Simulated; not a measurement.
# SnAu, settings compared

The input file (plane waves):

```yaml
crystal:
  lattice:
    - [3.516348, 0.0, 0.0]
    - [0.0, 3.516348, 0.0]
    - [0.0, 0.0, 3.516348]
  atoms:
    - { symbol: Au, position: [0.0, 0.0, 0.0] }
    - { symbol: Sn, position: [0.5, 0.5, 0.5] }
  symmetry: { tolerance: 0.0003 }
kpoints:
  mp_grid: { grid: [5, 5, 5], shift: [0, 0, 0] }
magnetization:
  spin_polarized: false
scf:
  occupations: { method: fermi_dirac }
hamiltonian:
  pseudopotentials: { kind: paw }
  xc: r2scan
basis:
  ecutwfc: 500
output:
  forces: true
  stress: true
  eigenvalues: true
```

Launch command:

```bash
dft run input.yaml --threads 1 --pin off --max-ram 2560MiB --backend cpu --events-out ev --progress --plain --runs-dir out
```

Origin of the cell: a known structure type with other elements, at an estimated volume, so it need not be a known compound.

The smearing width isn't typed, so it takes its default of 0.1 eV.

Output of this run (shortened):

```
SCF iter   1: F=—  HF=-19201.916583 eV  Δρ=1.01e-2  dr2=5.64e-2  dr2_τ=1.02e-2
SCF iter   2: F=—  HF=-19201.920176 eV  Δρ=4.03e-3  dr2=7.91e-3  dr2_τ=1.18e-3  defer=1
SCF iter   3: F=—  HF=-19201.920659 eV  Δρ=1.48e-3  dr2=7.28e-4  dr2_τ=4.97e-5  defer=1
SCF iter   4: F=—  HF=-19201.921092 eV  Δρ=3.91e-4  dr2=4.34e-5  dr2_τ=1.62e-6  defer=1
SCF iter   5: F=—  HF=-19201.921168 eV  Δρ=1.28e-4  dr2=6.83e-6  dr2_τ=3.81e-7  defer=1
SCF iter   6: F=—  HF=-19201.921177 eV  Δρ=3.90e-5  dr2=3.95e-7  dr2_τ=1.10e-8  defer=1
SCF iter   7: F=-19201.921177 eV  HF=-19201.921177 eV  Δρ=1.10e-5  dr2=5.88e-8  dr2_τ=5.12e-9
SCF 1 converged in 7 iterations: F = -19201.921177 eV  dr2 = 5.88e-8
SCF converged after 7 iterations
Free energy (F): -19201.921177 eV
Harris-Foulkes:  -19201.921177 eV  (|F-HF|=1.14e-8)
Internal energy: -19201.869600 eV  (E = F + TS)
E sigma→0 (E₀):  -19201.895389 eV
Entropy (-TS):   -0.051577 eV (-25.788 meV/atom)
Fermi energy:    15.538722 eV
--- Per-component energies (eV) ---
  E_band       = -369.973619
  E_kinetic    = 792.034424
  E_local      = -2806.515851  (includes V_loc(G=0)·N_el)
  E_nonlocal   = 41.455407
  E_hartree    = 1362.416910
  E_xc         = -593.601539
  E_vxc        = -412.820808  (∫ρ·V_xc dr)
  E_paw        = -13888.819481  (= ΣΔE_a)
  E_vpaw       = -737.005508  (= ΣTr[D̂ρ^β])
  E_aug_tail   = 0.000714  (compensation charges beyond the density's cutoff)
  E_vtau       = 28.035353  (kinetic-family band-sum trace: ∫τ·v_τ [+ j·A + Jᵃ·Aᵃ] dr)
  E_ewald      = -4109.399180
  E_core_change = 0.558996  (= ΣΔE_core)
  E_smearing   = -0.051577  (= −TS)
  Σ components = -19201.921177   (vs F -19201.921177, Δ=0.00e0)
--- Forces (eV/Å), atoms counted from 1 ---
  atom   1  Au     0.000000     0.000000     0.000000
  atom   2  Sn     0.000000    -0.000000    -0.000000
  max |Σ_I F_I| component: 0.0 eV/Å
--- Stress (GPa, compression-positive) ---
        0.343738       0.000000       0.000000
       -0.000000       0.343738       0.000000
       -0.000000       0.000000       0.343738
  P = ⅓ Tr σ = 0.3437 GPa (3.437 kbar)
```

The same input was run again with these changes:

1. `accuracy` default → high
2. `magnetization` { spin_polarized: false } → { spin_polarized: true } (starts: random); `scf.occupations.method` fermi_dirac → gaussian; `scf.occupations.width` default → 0.3; `scf.algorithm` default → direct_min; typed moments: Au1 1, Sn2 1
3. `kpoints.mp_grid.grid` [5, 5, 5] → [2, 2, 2]; `basis.ecutwfc` 500 → "33.1 Ry"; `scf.mixing.algorithm` default → msr1; `scf.mixing.beta` default → 0.9
4. `basis.xc_grid` default → 2

```csv
run,end,SCF iterations,P (GPa),max force component (eV/Å),moment (μB),ΔE(σ→0) (meV/atom)
base,converged,7,0.34,0.000,–,0
1,converged,10,0.34,0.000,–,-0.04
2,converged,13,0.33,0.000,0.00,-1.11
3,converged,7,-0.12,0.000,–,-585.24
4,converged,7,0.34,0.000,–,0.19
```

Energies are compared only where functional, datasets, charge and starting cell are the same.

Not properties of the system: run 3 (too coarse or loose: `kpoints.mp_grid.grid` = [2, 2, 2]).

Caveats of the base run: no moments, though an odd count or open d shells may carry them; no spin-orbit coupling, though heavy elements are present; the k mesh is coarse if the cell is a metal.

Run 2: a starting moment was lost; wide smearing.
Run 3: the cutoff lies below the datasets' advice.

The base run ran for 4.2 s of wall time on 1 CPU thread(s) of a shared host, from the program's own first density.
